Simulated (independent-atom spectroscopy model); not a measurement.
**X-ray reflectivity of TiO₂ / MoSe₂ / Sn / GaAs**

Simulated: specular X-ray reflectivity by Parratt recursion with Névot-Croce roughness and Henke factors; no beam divergence or background; θ is the grazing angle of incidence, not 2θ. Photon energy 17479.3 eV; layers from the top.

| layer | density (g/cm³) | thickness (nm) | roughness of its top (nm) |
| --- | --- | --- | --- |
| TiO₂ | 3.69 | 25.5 | 0.3 |
| MoSe₂ | 6.18 | 6.7 | 0.92 |
| Sn | 6.3 | 51.7 | 0.13 |
| GaAs | 5.32 | substrate | 0.47 |

(θ (°), log₁₀ R): (0.060, -0.01), (0.070, -0.01), (0.080, -0.01), (0.090, -0.01), (0.100, -0.01), (0.110, -0.02), (0.120, -0.03), (0.130, -0.08), (0.140, -0.55), (0.150, -0.20), (0.160, -0.70), (0.170, -1.66), (0.180, -1.92), (0.190, -1.56), (0.200, -1.39), (0.210, -1.52), (0.220, -1.85), (0.230, -2.41), (0.240, -3.18), (0.250, -2.23), (0.260, -2.20), (0.270, -2.03), (0.280, -2.30), (0.290, -2.50), (0.300, -3.07), (0.310, -3.04), (0.320, -2.95), (0.330, -2.63), (0.340, -2.63), (0.350, -2.78), (0.360, -2.86), (0.370, -3.36), (0.380, -3.30), (0.390, -3.51), (0.400, -3.11), (0.410, -3.19), (0.420, -3.08), (0.430, -3.19), (0.440, -3.45), (0.450, -3.52), (0.460, -3.89), (0.470, -3.56), (0.480, -3.63), (0.490, -3.39), (0.500, -3.49), (0.510, -3.62), (0.520, -3.71), (0.530, -4.11), (0.540, -3.89), (0.550, -3.99), (0.560, -3.72), (0.570, -3.80), (0.580, -3.86), (0.590, -3.91), (0.600, -4.24), (0.610, -4.10), (0.620, -4.27), (0.630, -4.05), (0.640, -4.11), (0.650, -4.15)

The reflectivity stays below one half from 0.16° on. Away from its ends the grid shows 13 minima deeper than 0.02 in log₁₀ R, and log₁₀ R is -4.1 at 0.65°. Above the critical angle this step would barely resolve the fastest fringes.
